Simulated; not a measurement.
# InAg: distorted cells

These are results of DFT PBE, scalar-relativistic, plane waves, PAW, not measurements.

Cutoff 420 eV; k points 10×10×10 on the computed 2-atom cell (Γ-centred); Gaussian smearing, width 0.10 eV; no spin polarisation.

Reference cell:

```
In Ag
1.0
     3.46479    0.00000    0.00000
     0.00000    3.46479    0.00000
     0.00000    0.00000    3.46479
In Ag
1 1
Direct
  0.50000 0.50000 0.50000
  0.00000 0.00000 0.00000
```

Each variant moves atoms of this cell by the vectors given, if any (Å), and then applies a symmetric strain (tensor components, Cartesian axes). The reference cell isn't relaxed at this level. Energies are per atom at zero smearing, counted from the lowest variant. Pressure is positive in compression.

1. no strain; moves: In1 (0.000, 0.000, 0.090)
2. no strain; moves: Ag2 (0.003, 0.076, 0.212)
3. no strain; moves: In1 (-0.082, 0.020, 0.032)
4. no strain; moves: Ag2 (0.124, 0.136, 0.129)
5. strain (xx yy zz yz xz xy, %) -0.89 -0.78 -1.16 -1.00 0.49 -0.17; moves: In1 (0.031, -0.245, -0.038); Ag2 (-0.031, 0.245, 0.038)

| variant | ΔE (meV/atom) | P (GPa) | largest force (eV/Å) | gap on mesh (eV) | space group |
| --- | --- | --- | --- | --- | --- |
| 1 | ? | ? | ? | ? | ? |
| 2 | 23.0 | 3.65 | 0.50 | 0 | P1 |
| 3 | 0.0 | 2.83 | 0.19 | 0 | P1 |
| 4 | 24.5 | 3.68 | 0.55 | 0 | P1 |
| 5 | 172.0 | 10.21 | 1.44 | 0 | P1 |

Give the withheld rows.

| variant | ΔE (meV/atom) | P (GPa) | largest force (eV/Å) | gap on mesh (eV) | space group |
| --- | --- | --- | --- | --- | --- |
| 1 | 0.0 | 2.83 | 0.19 | 0 | P4mm |

Run times: 5 timed runs behind this (PBE single point; inputs of 2 atoms) took 8.5 to 41 s of wall time each (median 33 s), on one thread (processor not recorded). The program was a development build.
